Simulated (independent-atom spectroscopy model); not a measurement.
Simulated ion backscattering from a thin film (Rutherford cross sections with L'Ecuyer screening, mean atomic weights, no energy loss or resonances); ideal resolution, and atoms about as light as the ion give no peak. Conditions: 2.3 MeV ⁴He ions, scattering angle 170°.

Q: Which composition gives this spectrum?

```
energy (keV)  relative intensity
        1373                 2.6
        2029               100.0
```

In this model the signal per atom, relative to the largest, is 0.0782 for the peak at 1373, 1.00 for the peak at 2029.

A. P₂I₃
B. PI₃
C. P₂I
D. PI₂

A: B. Assignments: 1373 P, 2029 I. Intensity over signal per atom gives P 2.6/0.0782 ≈ 33, I 100.0/1.00 ≈ 100, in the ratio 1 : 3.
